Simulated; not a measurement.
An input:

Input:
```yaml
crystal:
  lattice:
    - [0.0, 2.541961, 2.541961]
    - [2.541961, 0.0, 2.541961]
    - [2.541961, 2.541961, 0.0]
  atoms:
    - { symbol: S, position: [0.0, 0.0, 0.0] }
    - { symbol: Mg, position: [0.5, 0.5, 0.5] }
kpoints:
  mp_grid: { grid: [8, 8, 8] }
basis: { xc_grid: 2 }
hamiltonian:
  xc: pbesol
  pseudopotentials: { kind: paw }
scf:
  occupations: { method: gaussian, width: 0.05 }
relax:
  f_tol: 0.02
  max_steps: 150
  cell: {}
output: { eigenvalues: true }
```

Question: How many symmetry operations and irreducible k-points will the run report?

Answer: 48 operations, 29 of 512 k-points.

Question: With a cutoff of 420 eV, how many plane waves at Γ?

Answer: 645.

It took very roughly 3 core-seconds on shared server cores.

Space group Fm-3m (rock salt). The cell was relaxed with PBEsol under the symmetry of its start.

Potentials: the later of the program's two PAW sets.

The program is a plane-wave DFT code.
